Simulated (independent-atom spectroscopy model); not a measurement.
**X-ray fluorescence of Sr₅In₂Sb₆**

Material: Sr₅In₂Sb₆, density 5.168 g/cm³ (from a DFT-relaxed cell). Calculated with the Sherman equation for a thick sample under monochromatic light: primary fluorescence only, ideal detector. Only a fixed set of main lines is modelled (Kα, Kβ; from Sc Lℓ, Lη, Lα, Lβ1-4,6,15, Lγ1-3; from Gd Mα and Mβ, which are rough), and Siegbahn partners within 80 eV are merged at their weighted mean. Lines under 1 keV or 0.3 % are left out.

Input settings:

```yaml
task: "xrf"
elements: ["Sr", "In", "Sb"]
counts: [5, 2, 6]
density: 5.168   # g/cm^3
photon_energy: 30.0   # keV
incidence_angle: 90   # deg
take_off_angle: 30   # deg
```

Conditions: 30 keV photons, incidence 90°, take-off 30° from the surface.

```tsv
energy (keV)	assignment	relative intensity	depth (μm)
3.286	In Lα1,2	0.35	1.3
14.142	Sr Kα1,2	74.6	18
15.832	Sr Kβ1,3	15.1	23
16.085	Sr Kβ2	2.0	23
24.002	In Kα2	52.5	32
24.210	In Kα1	100.0	33
27.263	In Kβ1,3	34.6	40
27.863	In Kβ2	6.6	42
```

The depth is the 1/e sampling depth of each line in this geometry.

No peak is listed for Sb: its lines are not excited, lie outside the range or fall under the cut.
